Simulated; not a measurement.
Si₃N₄:
```
CELL_PARAMETERS angstrom
      7.57356     0.00000     0.00000
     -3.78678     6.55890     0.00000
      0.00000     0.00000     2.89149
ATOMIC_POSITIONS crystal
  Si 0.17384 0.76746 0.25000
  Si 0.40637 0.17384 0.75000
  Si 0.23254 0.40637 0.25000
  Si 0.82616 0.23254 0.75000
  Si 0.59363 0.82616 0.25000
  Si 0.76746 0.59363 0.75000
  N  0.33333 0.66667 0.25000
  N  0.66667 0.33333 0.75000
  N  0.33013 0.02951 0.25000
  N  0.30061 0.33013 0.75000
  N  0.97049 0.30061 0.25000
  N  0.66987 0.97049 0.75000
  N  0.69939 0.66987 0.25000
  N  0.02951 0.69939 0.75000
```

Cartesian axes are those of the cell as given.

Give the high-frequency dielectric tensor and the Born effective charge tensors of the independent atoms from DFPT, plane-wave PAW LDA.


ε∞:
```
4.24  0.00  0.00
0.00  4.24  0.00
0.00  0.00  4.31
```
Z* of atom 1 (Si), rows: field, columns: displacement, in e:
```
3.16  0.08  0.00
0.10  3.55  0.00
0.00  0.00  3.41
```
Z* of atom 7 (N), rows: field, columns: displacement, in e:
```
-2.95   0.05   0.00
-0.05  -2.95   0.00
 0.00   0.00  -1.75
```
Z* of atom 9 (N), rows: field, columns: displacement, in e:
```
-1.60  -0.07   0.00
-0.06  -3.15   0.00
 0.00   0.00  -2.82
```


Space group P6_3/m. The cell was relaxed with LDA under the symmetry of its start; phonons on a q-mesh show no instability.

Potentials: the later of the program's two PAW sets.
